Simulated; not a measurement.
Theory: DFT PBE, scalar-relativistic, plane waves, PAW. Settings: cutoff 420 eV, Γ-centred meshes spaced at most about 0.3 Å⁻¹, and about 0.25 Å⁻¹ or finer for metals (2π included), Gaussian smearing. No spin polarisation in the final relaxations.

All energies are static (0 K, no zero-point motion). All come from trial cells, and lower structures may exist.

Problem. Order these relaxed structures of BeSeO4 by energy, lowest first, with the energy over the lowest of them.
A.

```
CELL_PARAMETERS angstrom
2.87527 -3.99771 0.00000
2.87527 3.99771 0.00000
0.00000 0.00000 2.69197
ATOMIC_POSITIONS crystal
Be 0.00000 0.00000 0.00000
Se 0.50000 0.50000 0.50000
O 0.65693 0.34307 0.00000
O 0.81316 0.81316 0.50000
O 0.34307 0.65693 0.00000
O 0.18684 0.18684 0.50000
```

B.

```
CELL_PARAMETERS angstrom
3.36828 0.00000 0.00000
0.00000 3.36828 0.00000
0.00000 0.00000 4.80222
ATOMIC_POSITIONS crystal
Be 0.50000 0.50000 0.50000
Se 0.00000 0.00000 0.00000
O 0.50000 0.00000 0.74096
O 0.00000 0.50000 0.25904
O 0.50000 0.00000 0.25904
O 0.00000 0.50000 0.74096
```

C.

```
CELL_PARAMETERS angstrom
3.87352 0.00000 0.00000
0.00000 3.87352 0.00000
0.00000 0.00000 3.87352
ATOMIC_POSITIONS crystal
Be 0.00000 0.00000 0.00000
Se 0.50000 0.50000 0.50000
O 0.25311 0.25311 0.74689
O 0.25311 0.74689 0.25311
O 0.74689 0.25311 0.25311
O 0.74689 0.74689 0.74689
```

Solution. A (0 meV/atom), C (73 meV/atom), B (739 meV/atom). Forms: A Cmmm; C P-43m; B P4/mmm. Counting O or Se atoms around Be (for each partner element, those within 1.25 times its shortest distance or 1.15 times the sum of covalent radii, where it is the nearest in units of that sum or under 1.3; the shortest distance is added where it exceeds 1.18 times the sum of covalent radii): A has Be 4; C has Be 4; B has Be 8 from 2.0 Å.

No dispersion correction is applied, so the spacing and binding between layers, chains or molecules are poorly described (Cmmm), and this can change margins and order among such cells. A magnetic state wasn't ruled out in cells without spin, among them P-43m, P4/mmm. With atoms moved at random, Cmmm came back. Other cells relaxed within their symmetry can be saddle points. Some types were kept out of the candidates beforehand, so the set may lack a known form.

Run times: 3 of the runs behind this (PBE cell relaxation; inputs of 6 atoms) took 17 s to 1.8 min of wall time each, on one thread of AMD EPYC 7R43 (Zen 3). Launch command: `dft run input.yaml --threads 1 --pin off --max-ram 2560MiB --backend cpu --events-out ev --progress --plain --runs-dir out`. The hosts were shared, and the program was a development build.
